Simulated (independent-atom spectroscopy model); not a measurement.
## Cs₂PdI₆: ion backscattering

Material: Cs₂PdI₆, density 5.045 g/cm³ (from a cell in the Crystallography Open Database). Simulated ion backscattering from a thin film (Rutherford cross sections with L'Ecuyer screening, mean atomic weights, no energy loss or resonances); ideal resolution, and atoms about as light as the ion give no peak.

Conditions: 3 MeV ⁷Li ions, scattering angle 150°.

| energy (keV) | assignment | relative intensity | kinematic factor | cross section (b/sr) |
| --- | --- | --- | --- | --- |
| 2345 | Pd | 12.5 | 0.7816 | 3.10 |
| 2440 | I | 100.0 | 0.8134 | 4.12 |
| 2463 | Cs | 35.9 | 0.8210 | 4.43 |

Problem. How do the shares of the listed intensity compare with the atomic fractions?

Solution. I: 67.4 % of the intensity, 66.7 % of the atoms; Cs: 24.2 % of the intensity, 22.2 % of the atoms; Pd: 8.5 % of the intensity, 11.1 % of the atoms. The Rutherford cross section grows roughly as Z².
